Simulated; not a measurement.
An input:

Input:
```yaml
crystal:
  lattice:
    - [0.0, 2.175, 2.175]
    - [2.175, 0.0, 2.175]
    - [2.175, 2.175, 0.0]
  atoms:
    - { symbol: Li, position: [0.0, 0.0, 0.0] }
    - { symbol: F, position: [0.25, 0.25, 0.25] }
kpoints:
  mp_grid: { grid: [9, 9, 9] }
basis: { xc_grid: 2 }
hamiltonian:
  xc: pbe
  pseudopotentials: { paw: { folder: ./paw }, kind: paw }
scf:
  occupations: { method: gaussian, width: 0.05 }
relax:
  f_tol: 0.02
  max_steps: 150
  cell: {}
output: { eigenvalues: true }
```

Task: How many symmetry operations and irreducible k-points will the run report?

Result: 24 operations, 35 of 729 k-points.

Task: With a cutoff of 420 eV, how many plane waves at Γ?

Result: 411.

It took around 4 core-seconds (rough) on shared server cores.

Space group F-43m (zinc blende). The start of the workflow was typed in or built on a structure type; neither database checked (COD, Materials Project) lists it. It is not the phase usual at ambient conditions (space group No. 225). The PBE relaxation kept the symmetry of its start; whether a distortion lowers the energy is not shown.

Potentials: the earlier of the program's two PAW sets.

The program is a plane-wave DFT code.
